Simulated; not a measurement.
ZnO (NiAs type, P6_3/mmc), r²SCAN (plane waves, PAW), all energies at zero smearing, with the estimated change up to a 700 eV cutoff added, with one set of potentials and settings (totals compare only within such a set). Cell of 4 atoms (2 Zn, 2 O): -7789.099 eV.

```tsv
element	reference phase	E (eV/atom)
Zn	P6_3/mmc, 2 atoms in the cell	-3325.6811
O	C2/m, 4 atoms in the cell, spin-polarised	-566.0346
```

Formation energy per atom, worked out: (-7789.099 − 2×(-3325.6811) − 2×(-566.0346))/4 = -1.417 eV/atom (-137 kJ per mol of atoms), at 0 K, without zero-point energy or fitted corrections.

The start of the workflow was typed in or built on a structure type; the Crystallography Open Database copy checked does not list it. It is not the phase usual at ambient conditions (space group No. 186). Symmetry was held in the r²SCAN relaxation; whether a distortion lowers the energy is not shown. The references are the lowest solids computed at this level, not always the standard phases (solids in place of the gases).

Potentials: the earlier of the program's two PAW sets. The files were generated under PBE; for other functionals the program regenerates the frozen cores, and for LDA and PBEsol the local potential too.
